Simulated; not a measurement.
BiPd:
```yaml
crystal:
  lattice:
    - [4.25867, 0.00000, 0.00000]
    - [-2.12934, 3.68812, 0.00000]
    - [0.00000, 0.00000, 5.76366]
  atoms:
    - { symbol: Bi, position: [0.33333, 0.66667, 0.25000] }
    - { symbol: Bi, position: [0.66667, 0.33333, 0.75000] }
    - { symbol: Pd, position: [0.00000, 0.00000, 0.50000] }
    - { symbol: Pd, position: [0.00000, 0.00000, 0.00000] }
```

This is the r²SCAN-relaxed structure.

All from DFT-r²SCAN with PAW potentials, unless another level is named. Predict the density of states at the Fermi level.

0.43 states/eV per atom (mean over ±0.08 eV).

Give the formation energy from the elements (no fitted shifts).

-0.31 eV/atom.

Space group P6_3/mmc (NiAs type). The workflow started from a Materials Project entry (that database holds measured and hypothetical structures alike); the Crystallography Open Database files this formula in space group No. 194, but the cells were not matched. Whether it is the stable phase at ambient conditions was not checked. The cell was relaxed with r²SCAN under the symmetry of its start; its stability against distortions is not shown here. The run is not spin-polarised. The references are the lowest solids computed at this level, not always the standard phases. Spin–orbit coupling is left out wherever it is not named.

Potentials: the later of the program's two PAW sets.
